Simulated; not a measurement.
**LuSi2Pt2, vacancy hop by nudged elastic band**

Launch command:

```bash
dft run input.yaml --threads 4 --pin off --max-ram 8192MiB --backend cpu --events-out ev --progress --plain --runs-dir out
```

Input:

```yaml
crystal:
  lattice:
    - [0.0, 8.186818, 4.1e-07]
    - [8.186818, 0.0, 4.1e-07]
    - [2.04670475, 2.04670475, -4.96717679]
  atoms:
    - { symbol: Si, position: [0.18321696, 0.18411369, 0.26436911] }
    - { symbol: Si, position: [0.31446088, 0.31753022, 0.74030607] }
    - { symbol: Lu, position: [-0.00651099, -0.00367384, 0.00614855] }
    - { symbol: Pt, position: [0.1232205, 0.37227365, 0.50020815] }
    - { symbol: Si, position: [0.18621841, 0.68878434, 0.26235201] }
    - { symbol: Si, position: [0.31502099, 0.81532875, 0.74000014] }
    - { symbol: Lu, position: [0.00067691, 0.49629125, 0.00661163] }
    - { symbol: Pt, position: [0.37646739, 0.625694, 0.49868528] }
    - { symbol: Pt, position: [0.1336581, 0.87994984, 0.49454981] }
    - { symbol: Si, position: [0.68639029, 0.18870332, 0.26057725] }
    - { symbol: Si, position: [0.82223768, 0.31676555, 0.73477993] }
    - { symbol: Lu, position: [0.50297216, 0.00488982, -0.01019113] }
    - { symbol: Pt, position: [0.87608691, 0.12215101, 0.50236075] }
    - { symbol: Pt, position: [0.61914556, 0.37308882, 0.50314106] }
    - { symbol: Si, position: [0.68415555, 0.67817511, 0.26359367] }
    - { symbol: Si, position: [0.81312345, 0.81282422, 0.74390448] }
    - { symbol: Lu, position: [0.49596951, 0.4954527, 0.00497336] }
    - { symbol: Pt, position: [0.87842116, 0.626899, 0.49539831] }
    - { symbol: Pt, position: [0.62122464, 0.8711329, 0.49719591] }
kpoints:
  mp_grid: { grid: [2, 2, 3] }
magnetization:
  spin_polarized: false
scf:
  occupations: { method: fermi_dirac, width: 0.1 }
hamiltonian:
  pseudopotentials: { kind: paw }
  xc: pbe
basis:
  ecutwfc: 420
neb:
  images: 5
  relax_end_points: true
  climbing: true
  f_tol: 0.05
  max_iterations: 40
  order_check: false
  final_atoms:
    - { symbol: Si, position: [0.18321696, 0.18411369, 0.26436911] }
    - { symbol: Si, position: [0.31446088, 0.31753022, 0.74030607] }
    - { symbol: Lu, position: [-0.00651099, -0.00367384, 0.00614855] }
    - { symbol: Pt, position: [0.37825608, 0.12063351, 0.49991519] }
    - { symbol: Si, position: [0.18621841, 0.68878434, 0.26235201] }
    - { symbol: Si, position: [0.31502099, 0.81532875, 0.74000014] }
    - { symbol: Lu, position: [0.00067691, 0.49629125, 0.00661163] }
    - { symbol: Pt, position: [0.37646739, 0.625694, 0.49868528] }
    - { symbol: Pt, position: [0.1336581, 0.87994984, 0.49454981] }
    - { symbol: Si, position: [0.68639029, 0.18870332, 0.26057725] }
    - { symbol: Si, position: [0.82223768, 0.31676555, 0.73477993] }
    - { symbol: Lu, position: [0.50297216, 0.00488982, -0.01019113] }
    - { symbol: Pt, position: [0.87608691, 0.12215101, 0.50236075] }
    - { symbol: Pt, position: [0.61914556, 0.37308882, 0.50314106] }
    - { symbol: Si, position: [0.68415555, 0.67817511, 0.26359367] }
    - { symbol: Si, position: [0.81312345, 0.81282422, 0.74390448] }
    - { symbol: Lu, position: [0.49596951, 0.4954527, 0.00497336] }
    - { symbol: Pt, position: [0.87842116, 0.626899, 0.49539831] }
    - { symbol: Pt, position: [0.62122464, 0.8711329, 0.49719591] }
```

Origin of the cell: a database entry, scaled a little.

The cell is 2×2×1 cells of LuSi2Pt2 with one Pt taken out; atom 4 (Pt) hops into the empty site, 2.93 Å away before the end points are relaxed. All atoms were shaken by about 0.02 Å first.

Output (shortened):

```
Warning: neb: disabling space-group detection — the band's intermediate images generally break the endpoint symmetry, so no spatial operation reduces the k-mesh or symmetrises the density, ex […]
Pseudopotentials: kind: paw
Pseudopotential: Si, paw, valence charge 4, recommended cutoff 420 eV (normal), Si.paw
Pseudopotential: Lu, paw, valence charge 25, recommended cutoff 420 eV (normal), Lu.paw
Pseudopotential: Pt, paw, valence charge 18, recommended cutoff 420 eV (normal), Pt.paw
Functional definition: PBE
  exchange = pbe_x(kappa = kappa, mu = beta*pi^2/3)
  correlation = pbe_c(beta = beta)
parallel-image band execution: 4 concurrent image workers
NEB image 0
Crystal: 19 atoms, lattice volume = 332.920 Å³
Basis set: ecut = 420 eV, 6551 PW (Γ), exchange–correlation on 120×120×80 points (8 copies of the dense FFT grid, shifted against one another)
[… 9 lines left out …]
Initial density: superposition of atomic densities (neutral atoms: chi_scale 0, normalization atom), corrected by the library's trained network
Functional: x = pbe(κ = 0.804, μ = 0.219515), c = pbe(β = 0.066725)
SCF iter   1: F=—  HF=-151692.853901 eV  Δρ=3.73e-3  dr2=6.11e-2  defer=11
SCF iter   2: F=—  HF=-151692.831876 eV  Δρ=1.99e-3  dr2=1.65e-2  defer=26
SCF iter   3: F=—  HF=-151692.831850 eV  Δρ=7.88e-4  dr2=3.51e-3  defer=26
[… 4 lines left out …]
SCF iter   8: F=—  HF=-151692.831554 eV  Δρ=1.65e-5  dr2=1.08e-6  defer=26
SCF iter   9: F=—  HF=-151692.831553 eV  Δρ=9.25e-6  dr2=3.70e-7  defer=26
SCF iter  10: F=-151692.831553 eV  HF=-151692.831553 eV  Δρ=4.24e-6  dr2=9.16e-8
NEB iter   1: max|band force component| = 1.024e1 eV/Å  barrier→ = 6.9459 eV  barrier← = 6.9459 eV  Δτ_max = 0.2000 Å  (82 SCF iters)
NEB iter   2: max|band force component| = 2.602e0 eV/Å  barrier→ = 3.4097 eV  barrier← = 3.4098 eV  Δτ_max = 0.1791 Å  (61 SCF iters)
NEB iter   3: max|band force component| = 1.143e0 eV/Å  barrier→ = 2.5933 eV  barrier← = 2.5933 eV  Δτ_max = 0.1064 Å  (61 SCF iters)
NEB iter   4: max|band force component| = 2.862e-1 eV/Å  barrier→ = 2.3535 eV  barrier← = 2.3535 eV  CI = image 3  Δτ_max = 0.0660 Å  (49 SCF iters)
NEB iter   5: max|band force component| = 1.031e-1 eV/Å  barrier→ = 2.3188 eV  barrier← = 2.3188 eV  CI = image 3  Δτ_max = 0.0192 Å  (52 SCF iters)
NEB iter   6: max|band force component| = 1.554e-1 eV/Å  barrier→ = 2.3117 eV  barrier← = 2.3117 eV  CI = image 3  Δτ_max = 0.0096 Å  (41 SCF iters)
NEB iter   7: max|band force component| = 2.076e-1 eV/Å  barrier→ = 2.3088 eV  barrier← = 2.3089 eV  CI = image 3  Δτ_max = 0.0192 Å  (37 SCF iters)
NEB iter   8: max|band force component| = 3.093e-1 eV/Å  barrier→ = 2.3003 eV  barrier← = 2.3003 eV  CI = image 3  Δτ_max = 0.0385 Å  (38 SCF iters)
NEB iter   9: max|band force component| = 4.818e-1 eV/Å  barrier→ = 2.2756 eV  barrier← = 2.2756 eV  CI = image 3  Δτ_max = 0.0768 Å  (47 SCF iters)
NEB iter  10: max|band force component| = 7.393e-1 eV/Å  barrier→ = 2.1965 eV  barrier← = 2.1965 eV  CI = image 3  Δτ_max = 0.1528 Å  (48 SCF iters)
NEB iter  11: max|band force component| = 8.178e-1 eV/Å  barrier→ = 1.9822 eV  barrier← = 1.9822 eV  CI = image 3  Δτ_max = 0.1520 Å  (53 SCF iters)
NEB iter  12: max|band force component| = 7.312e-1 eV/Å  barrier→ = 1.7840 eV  barrier← = 1.7840 eV  CI = image 3  Δτ_max = 0.1473 Å  (53 SCF iters)
NEB iter  13: max|band force component| = 4.401e-1 eV/Å  barrier→ = 1.6386 eV  barrier← = 1.6386 eV  CI = image 3  Δτ_max = 0.0716 Å  (50 SCF iters)
NEB iter  14: max|band force component| = 2.613e-1 eV/Å  barrier→ = 1.5788 eV  barrier← = 1.5789 eV  CI = image 3  Δτ_max = 0.1365 Å  (51 SCF iters)
NEB iter  15: max|band force component| = 7.585e-1 eV/Å  barrier→ = 1.6294 eV  barrier← = 1.6294 eV  CI = image 3  Δτ_max = 0.0669 Å  (53 SCF iters)
NEB iter  16: max|band force component| = 9.829e-2 eV/Å  barrier→ = 1.5505 eV  barrier← = 1.5505 eV  CI = image 3  Δτ_max = 0.0164 Å  (51 SCF iters)
NEB iter  17: max|band force component| = 6.225e-2 eV/Å  barrier→ = 1.5493 eV  barrier← = 1.5493 eV  CI = image 3  Δτ_max = 0.0066 Å  (39 SCF iters)
NEB iter  18: max|band force component| = 1.380e-2 eV/Å  barrier→ = 1.5489 eV  barrier← = 1.5489 eV  CI = image 3  Δτ_max = 0.0000 Å  (35 SCF iters)
--- NEB band (7 images, 18 band iterations, 901 SCF iterations, 104 more in tests of the images' electronic states and relaxations of end points) ---
  forward barrier  = 1.548865 eV
  backward barrier = 1.548881 eV
  lagrangian_above_aufbau_ev (what the smearing adds, to first order; not taken off the barriers): saddle image -0.126446 eV, end points -0.197967 and -0.197975 eV
  climbing image's point = of an order that was not read
  energies are F+E_penalty+E_count in eV, relative to image 0
  image     s (Å)  Δ vs image 0  max|band force component| (eV/Å)
      0    0.0000      0.000000                                 —
      1    0.6900      0.545711                          5.270e-3
      2    1.3799      1.217666                          4.795e-3
  *   3    2.0699      1.548865                          1.380e-2
      4    2.7596      1.217918                          4.901e-3
      5    3.4492      0.546559                          5.280e-3
      6    4.1389     -0.000016                                 —
```

The converged band:

```tsv
image	path over all atoms (Å)	ΔF (eV)	Pt x	y	z (Å)
0	0.00	0.000	4.08	2.06	-2.49
1	0.69	0.546	3.74	2.26	-2.58
2	1.38	1.218	3.28	2.45	-2.82
3	2.07	1.549	2.80	2.80	-2.95
4	2.76	1.218	2.44	3.29	-2.82
5	3.45	0.547	2.25	3.75	-2.58
6	4.14	0.000	2.05	4.09	-2.49
```

Highest image (3), forces in eV/Å:

```xyz
19
Lattice="0.000 8.187 0.000 8.187 0.000 0.000 2.047 2.047 -4.967" Properties=species:S:1:pos:R:3:forces:R:3 pbc="T T T" image=3
Si    1.947    1.952   -0.864   -0.002   -0.002   -0.006
Si    4.375    4.380   -3.465    0.003    0.003    0.003
Lu   -0.204   -0.198   -0.300    0.002    0.002    0.014
Pt    2.798    2.803   -2.947   -0.008   -0.008    0.000
Si    6.043    2.001   -1.126    0.000    0.005   -0.005
Si    8.564    3.999   -3.713    0.004   -0.002    0.001
Lu    4.059    0.123    0.083   -0.001    0.000    0.002
Pt    6.448    3.994   -2.341    0.001   -0.003    0.004
Pt    8.222    1.945   -2.481    0.001    0.009   -0.003
Si    1.995    6.049   -1.126    0.005    0.000   -0.005
Si    3.994    8.570   -3.713   -0.002    0.004    0.001
Lu    0.117    4.065    0.083    0.000   -0.001    0.002
Pt    1.940    8.227   -2.481    0.009    0.001   -0.003
Pt    3.989    6.454   -2.341   -0.003    0.001    0.004
Si    6.092    6.098   -1.312   -0.006   -0.006   -0.006
Si    8.143    8.149   -3.937    0.002    0.002    0.003
Lu    4.056    4.061   -0.065    0.000    0.000   -0.002
Pt    6.105    8.249   -2.626   -0.001   -0.003   -0.002
Pt    8.244    6.111   -2.626   -0.003   -0.001   -0.002
```

Barrier of this path: 1.55 eV forwards, 1.55 eV backwards, after 18 band iterations.

Caveats: no moments, though an odd count or open d shells may carry them; no spin-orbit coupling, though heavy elements are present; the k mesh is coarse if the cell is a metal; a small cell with a neutral vacancy and no spin, whose shape can make like sites unlike; the cell is held at a rescaled volume, and strain moves barriers; the hop was drawn among near neighbours and need not be the easiest path; few images and a loose tolerance, and neither the top nor the ends were tested for their order.

Time: 26 min on 4 threads of Intel(R) Xeon(R) Platinum 8375C CPU @ 2.90GHz (Ice Lake), on a shared host, peak memory 3 GiB, from the program's own first density.
